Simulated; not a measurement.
BaO:
```yaml
crystal:
  lattice:
    - [0.00000, 2.77200, 2.77200]
    - [2.77200, 0.00000, 2.77200]
    - [2.77200, 2.77200, 0.00000]
  atoms:
    - { symbol: Ba, position: [0.00000, 0.00000, 0.00000] }
    - { symbol: O, position: [0.50000, 0.50000, 0.50000] }
```

Tensor components refer to the Cartesian frame of this cell.

Task: Give the high-frequency dielectric tensor and the Born effective charge tensors of the independent atoms from DFPT, r²SCAN (plane waves, PAW).

Result: 
ε∞:
```
3.88  0.00  0.00
0.00  3.88  0.00
0.00  0.00  3.88
```
Z* of atom 1 (Ba), rows: field, columns: displacement, in e:
```
2.71  0.00  0.00
0.00  2.71  0.00
0.00  0.00  2.71
```
Z* of atom 2 (O), rows: field, columns: displacement, in e:
```
-2.71   0.00   0.00
 0.00  -2.71   0.00
 0.00   0.00  -2.71
```

Static charges for comparison (Bader): Ba1 +1.48, O2 -1.48 e. Born charges measure polarisation by displacement and can exceed these by far.

Space group Fm-3m (rock salt). Symmetry was held in the r²SCAN relaxation. Spin–orbit coupling is left out wherever it is not named.

Potentials: the later of the program's two PAW sets.
